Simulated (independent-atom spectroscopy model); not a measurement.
# CrAgP₂Se₆: electron backscattering and penetration

Material: CrAgP₂Se₆, density 4.641 g/cm³ (from a DFT-relaxed cell). Monte Carlo simulation with 6000 electron tracks, free-atom Dirac elastic cross sections and the Joy-Luo stopping power; no straggling, secondaries or channelling.

Beam tilt 0° from the normal.

```
beam (keV)  backscatter coefficient  mean exit energy / beam energy  depth holding 99 % of tracks (nm)  median deposition depth (nm)  radius holding 90 % of exits (nm)
         2                     0.32                            0.70                                 60                            17                                 29
         7                     0.33                            0.71                                370                           110                                200
        30                     0.34                            0.70                               4000                          1200                               2300
```

Run: 0.87 s of CPU time on 1 thread of Intel(R) Xeon(R) Processor @ 2.60GHz (shared host), peak memory 0.87 GiB.
